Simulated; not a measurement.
MnN4Si2:
```xyz
14
Lattice="2.9131 0.0000 0.0000 0.0000 5.0239 0.0000 0.0000 0.0000 40.0000" Properties=species:S:1:pos:R:3 pbc="T T F"
N      1.4565     0.8531    23.3200
Si     0.0000     1.6881    22.8045
N      0.0000     1.6777    21.0580
Mn     0.0000     0.0000    20.0000
N      1.4565     0.8342    18.9420
Si     1.4565     0.8239    17.1955
N      0.0000     1.6589    16.6800
N      0.0000     3.3650    23.3200
Si     1.4565     4.2000    22.8045
N      1.4565     4.1897    21.0580
Mn     1.4565     2.5119    20.0000
N      0.0000     3.3461    18.9420
Si     0.0000     3.3358    17.1955
N      1.4565     4.1708    16.6800
```
The run is spin-polarised; directions of the spins, atom by atom: 0 0 0 ↑ 0 0 0 0 0 0 ↓ 0 0 0.
Free-standing layer in the xy plane with vacuum along z and no interaction between images.

In-plane strain on the PBE-relaxed layer, atoms relaxed; PBE in a plane-wave PAW code. Band edges on the k-mesh, from the upper vacuum level. Strained cells keep their symmetry and size, so buckling under compression is not allowed; words on stability below refer to the unstrained layer.

```
strain x / y (%)  ΔE (meV/atom)  tension xx (N/m)  tension yy (N/m)  thickness (Å)    VBM (eV)    CBM (eV)
----------------  -------------  ----------------  ----------------  -------------  ----------  ----------
-2 / -2                    15.5            -12.58            -12.02           6.73       -5.88       -5.30
-1 / 0               (withheld)        (withheld)        (withheld)     (withheld)  (withheld)  (withheld)
0 / -1               (withheld)        (withheld)        (withheld)     (withheld)  (withheld)  (withheld)
0 / 0                       0.0              0.00              0.00           6.64       -5.91       -5.15
0 / 1                       1.4              1.15              4.30           6.62       -5.92       -5.13
1 / 0                       1.5              4.49              1.19           6.62       -5.91       -5.11
2 / 2                      14.3             10.71             10.30           6.56       -5.96       -5.05
4 / 4                      54.7             19.65             18.96           6.49       -6.03       -5.06
```

Q: Some entries are withheld; supply them.

A: 
- -1 / 0, ΔE (meV/atom): 1.5
- -1 / 0, tension xx (N/m): -4.73
- -1 / 0, tension yy (N/m): -1.22
- -1 / 0, thickness (Å): 6.66
- -1 / 0, VBM (eV): -5.90
- -1 / 0, CBM (eV): -5.20
- 0 / -1, ΔE (meV/atom): 1.4
- 0 / -1, tension xx (N/m): -1.26
- 0 / -1, tension yy (N/m): -4.43
- 0 / -1, thickness (Å): 6.66
- 0 / -1, VBM (eV): -5.89
- 0 / -1, CBM (eV): -5.17

Space group C2/m (MA2Z4 (octahedral core, outer Z over the far inner Z)-type). The layer was typed in or built on a layer type; whether it exists free-standing was not checked. The cell was relaxed with PBE under the symmetry of its start, as lowered by the spin order; whether a distortion lowers the energy is not shown. The final state is antiferromagnetic, chosen from 3 collinear starts compared on coarse meshes (ties went to the first, and starts can fall back to one state), not a proven ground state. No Hubbard U is applied.

Potentials: the later of the program's two PAW sets.

Edges and masses are those of Kohn–Sham bands, whose gap is no quasiparticle gap.
